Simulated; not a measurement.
## AuCu3-type LuCd₃

Level of theory: DFT, PBE, scalar-relativistic, no spin polarisation; plane waves to 420 eV with PAW datasets, Γ-centred 8×8×8 mesh, 0.05 eV Gaussian smearing; PAW files: the program's generated set soft_2.

```
CELL_PARAMETERS angstrom
4.54548 0.00000 0.00000
0.00000 4.54548 0.00000
0.00000 0.00000 4.54548
ATOMIC_POSITIONS crystal
Lu 0.00000 0.00000 0.00000
Cd 0.00000 0.50000 0.50000
Cd 0.50000 0.50000 0.00000
Cd 0.50000 0.00000 0.50000
```

This is a trial structure; measured cells of the compound in the Crystallography Open Database are in space group Cmcm.

The cell is relaxed to zero pressure at this level.

The cell has space group Pm-3m (read at 0.01 Å). In it the stress is 0.01, 0.01, 0.01, 0.00, 0.00, 0.00 GPa and the largest force component 0.000 eV/Å. Each change below starts from this cell, without further relaxation. Stress is in GPa, positive in compression, in the order xx, yy, zz, yz, xz, xy; energies are counted from the cell above and are free energies with the smearing's entropy, which match forces and stress in a metal.

Task: What happens when atom 3 (Cd) is moved by 0.02 Å along y?

Result: The energy changes by 0.6 meV per cell, and the force on it along the shift is -0.059 eV/Å (−F/u = 2.97 eV/Å²). Stress: 0.02, 0.02, 0.02, 0.00, 0.00, 0.00.
```tsv
atom	Fx (eV/Å)	Fy	Fz
Lu1	0.000	0.047	0.000
Cd2	0.000	-0.007	0.000
Cd3	0.000	-0.059	0.000
Cd4	0.000	0.019	0.000
```

Task: One atom was moved along a Cartesian axis, and these forces appeared. Which atom, and about how far?
```
atom  Fx (eV/Å)     Fy     Fz
 Lu1      0.007  0.000  0.000
 Cd2     -0.105  0.000  0.000
 Cd3      0.049  0.000  0.000
 Cd4      0.049  0.000  0.000
```

Result: Atom 2 (Cd) is moved by 0.05 Å along x; the energy changes by 2.6 meV per cell.

Task: A single strain component, atoms carried along, gave the stress -1.75, -1.15, -1.75, 0.00, 0.00, 0.00. Which component, and about how large?

Result: An engineering strain of 3 % in yy; the energy changes by 6.5 meV per cell.

Task: What stress follows from an engineering strain of 3 % in yz, atoms carried along?

Result: 0.04, 0.06, 0.06, -0.93, 0.00, 0.00 GPa; the energy changes by 7.7 meV per cell.
The change of the stress over the strain gives a clamped-atom stiffness of about 31 GPa for this component.
In a harmonic crystal the energy would rise by V(½Cε² − σ₀ε), with σ₀ the stress of the unstrained cell, = 8.2 meV, close to the run's value; the rest is anharmonic or numerical.

Task: All atoms and the cell are disturbed at random:
```xyz
4
Lattice="4.5813 0.0096 0.0146 0.0096 4.5783 -0.0026 0.0146 -0.0026 4.5105" Properties=species:S:1:pos:R:3 pbc="T T T"
Lu    0.0485    0.0063   -0.0708
Cd    0.0408    2.2477    2.2592
Cd    2.3007    2.3050    0.0376
Cd    2.2156    0.0263    2.2965
```
Give the energy change, the stress and the forces.

Result: 53.6 meV per cell; stress 0.04, -0.09, -0.27, -0.07, -0.50, -0.19 GPa.
| atom | Fx (eV/Å) | Fy | Fz |
| --- | --- | --- | --- |
| Lu1 | -0.425 | -0.098 | 0.468 |
| Cd2 | -0.130 | 0.158 | -0.159 |
| Cd3 | 0.145 | 0.017 | -0.045 |
| Cd4 | 0.410 | -0.077 | -0.264 |

Task: All atoms and the cell are disturbed at random:
```
CELL_PARAMETERS angstrom
4.58752 0.01414 0.02640
0.01414 4.45359 0.03266
0.02640 0.03266 4.55663
ATOMIC_POSITIONS crystal
Lu 0.00797 0.00445 0.00104
Cd 0.99901 0.49264 0.50282
Cd 0.49506 0.50090 0.99504
Cd 0.49796 0.00201 0.50109
```
Give the energy change, the stress and the forces.

Result: 13.6 meV per cell; stress 0.86, 0.47, 0.37, -0.51, -0.35, -0.20 GPa.
| atom | Fx (eV/Å) | Fy | Fz |
| --- | --- | --- | --- |
| Lu1 | -0.249 | -0.170 | 0.039 |
| Cd2 | -0.021 | 0.162 | -0.059 |
| Cd3 | 0.158 | 0.046 | 0.063 |
| Cd4 | 0.111 | -0.038 | -0.042 |

No spin–orbit coupling, a notable omission for heavy elements.

Time and hardware: 7 timed runs behind this (PBE single point; inputs of 4 atoms) needed 9.2 to 56 s of wall time each (median 29 s), on 2 threads of Arm Neoverse V2. Launch command: `dft run input.yaml --threads 2 --pin off --max-ram 2662MiB --backend cpu --events-out ev --progress --plain --runs-dir out`. The hosts were shared, so the times are rough. The program was a development build.
